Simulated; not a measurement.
SnS in space group Cmcm (No. 63; Sn on 4c, S on 4c) under volume change, PBE (plane waves, PAW), shape and atoms relaxed at each volume.

```csv
V (Å³/atom),E − E(relaxed) (meV/atom),P (GPa)
22.831,21.6,3.60
23.584,(withheld),(withheld)
24.337,1.9,0.85
25.089,0.0,0.00
25.842,(withheld),(withheld)
26.595,4.9,-0.87
27.347,9.3,-0.99
```

### Question
Some entries are withheld; supply them.

### Answer

- 25.842, E − E(relaxed) (meV/atom): 1.4
- 25.842, P (GPa): -0.57
- 23.584, E − E(relaxed) (meV/atom): 8.5
- 23.584, P (GPa): 2.04

### Question
What does a third-order Birch–Murnaghan fit give for V₀, B₀ and B′?

### Answer
V₀ = 25.10 Å³/atom, B₀ = 22.1 GPa, B′ = 12.7.

The workflow started from a Materials Project entry (that database holds measured and hypothetical structures alike); the Crystallography Open Database files this formula in space group No. 63, but the cells were not matched. It is not the phase usual at ambient conditions (space group No. 62). The cell was relaxed with PBE under the symmetry of its start; whether a distortion lowers the energy is not shown. A crystal of weakly bound layers computed without a dispersion correction: the cell and the soft elastic constants depend strongly on that. Spin–orbit coupling is left out wherever it is not named.

Potentials: the later of the program's two PAW sets.
